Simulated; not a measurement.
K2MnF6:
```cif
data_F6K2Mn
_chemical_formula_sum 'K2 Mn1 F6'
_space_group_name_H-M_alt 'P 1'
_space_group_IT_number 1
_cell_length_a 5.74082
_cell_length_b 5.74082
_cell_length_c 5.74082
_cell_angle_alpha 60.000
_cell_angle_beta 60.000
_cell_angle_gamma 60.000
loop_
_space_group_symop_operation_xyz
  'x, y, z'
loop_
_atom_site_label
_atom_site_type_symbol
_atom_site_fract_x
_atom_site_fract_y
_atom_site_fract_z
_atom_site_occupancy
K1 K 0.25000 0.25000 0.25000 1
K2 K 0.75000 0.75000 0.75000 1
Mn1 Mn 0.00000 0.00000 0.00000 1
F1 F 0.77734 0.77734 0.22266 1
F2 F 0.22266 0.22266 0.77734 1
F3 F 0.22266 0.77734 0.77734 1
F4 F 0.77734 0.22266 0.22266 1
F5 F 0.77734 0.22266 0.77734 1
F6 F 0.22266 0.77734 0.22266 1
```
The run started spin-polarised and ended ferromagnetic.

Relaxed with r²SCAN.

**Question.** Which orbitals make up the states near the band edges in r²SCAN (plane waves, PAW)?

**Answer.** Top 1 eV of the valence band: F 2p 70 %, Mn 3d 29 %. Bottom 1 eV of the conduction band: Mn 3d 73 %, F 2p 25 %. Projections are on Löwdin-orthogonalised atomic valence shells; empty p or d shells of many metals are not among them.

**Question.** Tabulate the density of states.

**Answer.** States/eV per cell of 9 atoms, in 0.25 eV bins, energy from the valence-band maximum.

```
E (eV)  total   F 2p  Mn 3d  F 2s
------  -----  -----  -----  ----
-7.86    0.00   0.00   0.00  0.00
-7.61    0.00   0.00   0.00  0.00
-7.36    0.00   0.00   0.00  0.00
-7.11    0.00   0.00   0.00  0.00
-6.86    0.00   0.00   0.00  0.00
-6.61    0.00   0.00   0.00  0.00
-6.36    0.00   0.00   0.00  0.00
-6.11    0.00   0.00   0.00  0.00
-5.86    0.00   0.00   0.00  0.00
-5.61    0.00   0.00   0.00  0.00
-5.36    0.00   0.00   0.00  0.00
-5.11    0.00   0.00   0.00  0.00
-4.86    0.00   0.00   0.00  0.00
-4.61    0.00   0.00   0.00  0.00
-4.36    9.51   5.32   3.97  0.10
-4.11   12.96   7.63   4.93  0.21
-3.86   11.88   9.50   1.71  0.33
-3.61    1.64   1.32   0.23  0.05
-3.36    3.93   3.25   0.58  0.01
-3.11   12.80  11.21   1.30  0.03
-2.86   16.73  16.18   0.04  0.12
-2.61    2.55   2.47   0.00  0.02
-2.36    0.00   0.00   0.00  0.00
-2.11    0.00   0.00   0.00  0.00
-1.86   10.46  10.20   0.02  0.01
-1.61   21.38  20.96   0.05  0.01
-1.36   16.80  16.58   0.03  0.00
-1.11   13.99  13.92   0.01  0.00
-0.86    9.37   9.33   0.00  0.00
-0.61    0.00   0.00   0.00  0.00
-0.36    0.34   0.15   0.18  0.00
-0.11   11.66   5.51   5.93  0.00
0.14     0.00   0.00   0.00  0.00
0.39     0.00   0.00   0.00  0.00
0.64     0.00   0.00   0.00  0.00
0.89     0.00   0.00   0.00  0.00
1.14     0.00   0.00   0.00  0.00
1.39     0.00   0.00   0.00  0.00
1.64     0.00   0.00   0.00  0.00
1.89     0.00   0.00   0.00  0.00
2.14     0.00   0.00   0.00  0.00
2.39     0.00   0.00   0.00  0.00
2.64     0.00   0.00   0.00  0.00
2.89     0.00   0.00   0.00  0.00
3.14     0.00   0.00   0.00  0.00
3.39     0.00   0.00   0.00  0.00
3.64     0.46   0.17   0.27  0.01
3.89    17.96   4.33  13.29  0.17
4.14     1.58   0.57   0.97  0.03
4.39     0.00   0.00   0.00  0.00
4.64     0.00   0.00   0.00  0.00
4.89     0.00   0.00   0.00  0.00
5.14     1.89   0.55   1.26  0.06
5.39     6.11   1.89   3.98  0.18
5.64     0.00   0.00   0.00  0.00
5.89     0.00   0.00   0.00  0.00
6.14     0.00   0.00   0.00  0.00
6.39     0.00   0.00   0.00  0.00
6.64     0.00   0.00   0.00  0.00
6.89     0.00   0.00   0.00  0.00
7.14     0.00   0.00   0.00  0.00
7.39     0.00   0.00   0.00  0.00
7.64     0.00   0.00   0.00  0.00
7.89     0.00   0.00   0.00  0.00
8.14     0.02   0.00   0.00  0.00
8.39     0.18   0.00   0.00  0.03
```

Space group Fm-3m. The workflow started from a Materials Project entry (that database holds measured and hypothetical structures alike); the Crystallography Open Database copy checked does not list it. Its standing as an ambient phase is unchecked. The r²SCAN relaxation kept the symmetry of its start; its stability against distortions is not shown here. Spin order of the final state: ferromagnetic, chosen from 3 collinear starts compared on coarse meshes (ties went to the first, and starts can fall back to one state), not a proven ground state. Other orbital occupations within this spin state were not tried. No Hubbard U is applied.

Potentials: the later of the program's two PAW sets.
